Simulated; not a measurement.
## Settings compared: Sr$_{2}$CdAu$_{2}$

The command:

```bash
dft run input.yaml --threads 1 --pin off --max-ram 2560MiB --backend cpu --events-out ev --progress --plain --runs-dir out
```

input.yaml:

```yaml
crystal:
  lattice:
    - [-2.322578, 3.023233, 4.679895]
    - [4.645156, 0.0, 0.0]
    - [2.322578, 3.023233, -4.679895]
  atoms:
    - { symbol: Au, position: [0.73034, 0.5, 0.73034] }
    - { symbol: Au, position: [0.26966, 0.5, 0.26966] }
    - { symbol: Cd, position: [0.0, 0.0, 0.0] }
    - { symbol: Sr, position: [0.69995, 0.19995, 0.30005] }
    - { symbol: Sr, position: [0.30005, 0.80005, 0.69995] }
  symmetry: { tolerance: 0.0003 }
kpoints:
  mp_grid: { grid: [4, 4, 4], shift: [0, 0, 0] }
magnetization:
  spin_polarized: false
scf:
  occupations: { method: fermi_dirac }
hamiltonian:
  pseudopotentials: { kind: paw }
  xc: pbe
basis:
  ecutwfc: 420
output:
  forces: true
  stress: true
  eigenvalues: true
```

Origin of the cell: a known structure type with other elements, at an estimated volume, so it need not be a known compound.

The smearing width isn't typed, so it takes its default of 0.1 eV.

Output of this run (shortened):

```
SCF iter   1: F=—  HF=-41644.678600 eV  Δρ=2.95e-3  dr2=2.64e-2
SCF iter   2: F=—  HF=-41644.682599 eV  Δρ=1.36e-3  dr2=3.62e-3
SCF iter   3: F=—  HF=-41644.682246 eV  Δρ=7.38e-4  dr2=1.57e-3
SCF iter   4: F=—  HF=-41644.681881 eV  Δρ=2.02e-4  dr2=1.18e-4
SCF iter   5: F=—  HF=-41644.681857 eV  Δρ=5.52e-5  dr2=7.44e-6
SCF iter   6: F=—  HF=-41644.681876 eV  Δρ=2.16e-5  dr2=7.91e-7
SCF iter   7: F=—  HF=-41644.681876 eV  Δρ=1.11e-5  dr2=2.24e-7
SCF iter   8: F=-41644.681876 eV  HF=-41644.681876 eV  Δρ=2.60e-6  dr2=1.75e-8
SCF 1 converged in 8 iterations: F = -41644.681876 eV  dr2 = 1.75e-8
SCF converged after 8 iterations
Free energy (F): -41644.681876 eV
Harris-Foulkes:  -41644.681876 eV  (|F-HF|=8.47e-9)
Internal energy: -41644.593252 eV  (E = F + TS)
E sigma→0 (E₀):  -41644.637564 eV
Entropy (-TS):   -0.088623 eV (-17.725 meV/atom)
Fermi energy:    12.305889 eV
--- Per-component energies (eV) ---
  E_band       = -1294.253654
  E_kinetic    = 2208.214336
  E_local      = -10516.140625  (includes V_loc(G=0)·N_el)
  E_nonlocal   = 580.268686
  E_hartree    = 4437.278379
  E_xc         = -982.495815
  E_vxc        = -1100.196298  (∫ρ·V_xc dr)
  E_paw        = -28882.810483  (= ΣΔE_a)
  E_vpaw       = -1340.955376  (= ΣTr[D̂ρ^β])
  E_aug_tail   = 0.002803  (compensation charges beyond the density's cutoff)
  E_ewald      = -8488.910534
  E_smearing   = -0.088623  (= −TS)
  Σ components = -41644.681876   (vs F -41644.681876, Δ=0.00e0)
--- Forces (eV/Å), atoms counted from 1 ---
  atom   1  Au     0.000000     0.126782    -0.000000
  atom   2  Au     0.000000    -0.126782     0.000000
  atom   3  Cd     0.000000     0.000000     0.000000
  atom   4  Sr     0.000000     0.000000     0.053385
  atom   5  Sr     0.000000    -0.000000    -0.053385
  max |Σ_I F_I| component: 2.78e-17 eV/Å
--- Stress (GPa, compression-positive) ---
        2.745938       0.000000       0.000000
        0.000000       6.831204       0.000000
        0.000000       0.000000       2.043654
  P = ⅓ Tr σ = 3.8736 GPa (38.736 kbar)
```

The same input was run again with these changes:

1. `crystal.symmetry` { tolerance: 0.0003 } → { detect: false }
2. `basis.xc_grid` default → 1
3. `hamiltonian.pseudopotentials` { kind: paw } → { kind: paw, source: jth }; `kpoints.mp_grid.shift` [0, 0, 0] → [0.5, 0.5, 0.5]
4. `basis.xc_grid` default → 3

```json
{"run": "base", "end": "converged", "SCF iterations": "8", "P (GPa)": "3.87", "max force component (eV/Å)": "0.127", "gap on mesh (eV)": "none", "moment (μB)": "–", "ΔE(σ→0) (meV/atom)": "0"}
{"run": "1", "end": "converged", "SCF iterations": "8", "P (GPa)": "3.87", "max force component (eV/Å)": "0.127", "gap on mesh (eV)": "none", "moment (μB)": "–", "ΔE(σ→0) (meV/atom)": "0.00"}
{"run": "2", "end": "converged", "SCF iterations": "8", "P (GPa)": "3.87", "max force component (eV/Å)": "0.127", "gap on mesh (eV)": "none", "moment (μB)": "–", "ΔE(σ→0) (meV/atom)": "0.00"}
{"run": "3", "end": "input refused", "SCF iterations": "0", "P (GPa)": "–", "max force component (eV/Å)": "–", "gap on mesh (eV)": "–", "moment (μB)": "–", "ΔE(σ→0) (meV/atom)": "–"}
{"run": "4", "end": "converged", "SCF iterations": "8", "P (GPa)": "3.87", "max force component (eV/Å)": "0.127", "gap on mesh (eV)": "none", "moment (μB)": "–", "ΔE(σ→0) (meV/atom)": "0.00"}
```

Energies are compared only where functional, datasets, charge and starting cell are the same.

Caveats of the base run: no spin-orbit coupling, though heavy elements are present; the k mesh is coarse if the cell is a metal.

The base run ran for 6.6 s of wall time on 1 CPU thread(s) of a shared host, from the program's own first density.
